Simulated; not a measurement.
Input:

HPbBrO:
```xyz
16
Lattice="7.4040 0.0000 0.0000 0.0000 4.0927 0.0000 0.0000 0.0000 10.0105" Properties=species:S:1:pos:R:3 pbc="T T T"
H      2.2220     1.0232     6.1731
H      5.1819     3.0695     3.8374
H      1.4800     3.0695     1.1678
H      5.9240     1.0232     8.8427
Pb     1.4551     1.0232     9.1808
Pb     5.9488     3.0695     0.8298
Pb     2.2469     3.0695     4.1755
Pb     5.1571     1.0232     5.8350
Br     0.4142     3.0695     6.8145
Br     6.9898     1.0232     3.1961
Br     3.2878     1.0232     1.8092
Br     4.1162     3.0695     8.2013
O      2.8026     1.0232     5.4002
O      4.6014     3.0695     4.6103
O      0.8994     3.0695     0.3950
O      6.5046     1.0232     9.6156
```

This is the r²SCAN+D4-relaxed structure. x, y and z are the axes in which the lattice vectors are written.

Problem. All from r²SCAN+D4 in a plane-wave PAW code, unless another level is named. Predict the Bader charges.

Solution. H +0.57, Pb +1.36, Br -0.69, O -1.24 e.

Problem. What about the electronic dielectric constant ε∞ (DFPT)?

Solution. 4.54 (xx), 4.80 (yy), 4.80 (zz).

Problem. Next, the static dielectric constant ε0 (ions relaxed, cell fixed)?

Solution. 15.0 (xx), 32.3 (yy), 19.3 (zz).

Problem. Predict the Born charges (a third of the trace).

Solution. H +0.39, Pb +3.41, Br -1.75, O -2.05 e.

Space group Pnma. The first step of the workflow began from a Materials Project structure, measured or hypothetical; the Crystallography Open Database copy checked does not list it. Its standing as an ambient phase is unchecked. Symmetry was held in the r²SCAN+D4 relaxation; of distortions, only those at the zone centre were tested. Scalar-relativistic: spin–orbit coupling is off unless named, which matters more the heavier the elements.

Potentials: the later of the program's two PAW sets.
